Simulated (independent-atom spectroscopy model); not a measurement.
# X-ray reflectivity of InP / Au / Al / SiO₂

Model calculation of the specular X-ray reflectivity by Parratt recursion with Névot-Croce roughness and Henke factors; no beam divergence or background; θ is the grazing angle of incidence, not 2θ. Photon energy 8047.8 eV; layers from the top.

```tsv
layer	density (g/cm³)	thickness (nm)	roughness of its top (nm)
InP	4.27	10.2	0.23
Au	17.64	2.66	0.89
Al	2.57	1.83	0.61
SiO₂	2.2	substrate	0.61
```

```csv
θ (°),log₁₀ R
0.1,-0.03
0.15,-0.04
0.2,-0.06
0.25,-0.11
0.3,-0.20
0.35,-0.42
0.4,-0.84
0.45,-1.03
0.5,-0.90
0.55,-0.88
0.6,-0.98
0.65,-1.20
0.7,-1.50
0.75,-1.74
0.8,-1.77
0.85,-1.74
0.9,-1.78
0.95,-1.92
1,-2.17
1.05,-2.54
1.1,-2.88
1.15,-2.89
1.2,-2.79
1.25,-2.79
1.3,-2.94
1.35,-3.27
1.4,-3.90
1.45,-4.84
1.5,-4.04
1.55,-3.74
1.6,-3.73
1.65,-3.94
1.7,-4.46
1.75,-5.89
1.8,-4.75
1.85,-4.29
1.9,-4.18
1.95,-4.27
2,-4.58
2.05,-5.29
2.1,-5.75
2.15,-4.94
2.2,-4.66
2.25,-4.61
2.3,-4.75
2.35,-5.07
2.4,-5.61
2.45,-5.69
2.5,-5.30
2.55,-5.11
```

The reflectivity stays below one half from 0.35° on. Away from its ends the grid shows 7 minima deeper than 0.02 in log₁₀ R, and log₁₀ R is -5.1 at 2.55°.
